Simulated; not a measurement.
Polymorphs of CaTiO3, each relaxed with PBEsol (plane waves, PAW):

A: R3c
a = 5.399 Å, b = 5.399 Å, c = 13.328 Å, α = 90.00°, β = 90.00°, γ = 120.00°

```csv
atom,site,symmetry,x,y,z
Ca,6a,3.,0.0000,0.0000,0.2761
Ti,6a,3.,0.0000,0.0000,0.0162
O,18b,1,0.0969,0.3375,0.0860
```

B: Pnma
a = 5.438 Å, b = 7.592 Å, c = 5.336 Å, α = β = γ = 90.00°

| atom | site | symmetry | x | y | z |
|---|---|---|---|---|---|
| Ca | 4c | .m. | 0.4558 | 0.2500 | 0.4905 |
| Ti | 4b | -1 | 0.0000 | 0.0000 | 0.5000 |
| O | 4c | .m. | 0.0201 | 0.2500 | 0.5792 |
| O | 8d | 1 | 0.2093 | 0.0416 | 0.2086 |

### Question
Order them by energy per atom at 0 K (lowest first) at the level PBEsol.

### Answer
B (+0 meV/atom), A (+10 meV/atom)

### Question
Give each one's gap.

### Answer
A 2.85 eV; B 2.43 eV.

Typed or built starts, not in the databases checked: A. Standing as an ambient phase not checked: B. Began spin-polarised and lost the moments: A. All cells were relaxed under the symmetry of their starts (and spin orders); stability against distortions was not tested throughout. Rows with no word on spin ran without spin polarisation.

Energies hold the estimated change up to a 700 eV cutoff; steps of a few meV lie near the error of the meshes.

Potentials: the earlier of the program's two PAW sets. The files were generated under PBE; for other functionals the program regenerates the frozen cores, and for LDA and PBEsol the local potential too.
